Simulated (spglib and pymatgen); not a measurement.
**CsHgF3 in Pm-3m**

Space group Pm-3m (No. 221); a = b = c = 4.5954 Å, α = β = γ = 90.00°

```tsv
atom	site	symmetry	x	y	z
Cs	1a	m-3m	0.0000	0.0000	0.0000
Hg	1b	m-3m	0.5000	0.5000	0.5000
F	3c	4/mm.m	0.0000	0.5000	0.5000
```

### Question
Do the factor-group analysis of the Γ-point phonons.

### Answer
Point group m-3m, 5 atoms in the primitive cell, 15 modes. Γ = 4T1u + T2u. Acoustic: T1u. IR active: 3T1u. Raman active: none. Silent: T2u. (Labels as in phonopy's character tables, standard setting.)

Coordinates from mp-561947 of the Materials Project (computed, not measured). Analysis: spglib and pymatgen, 0.01 Å.
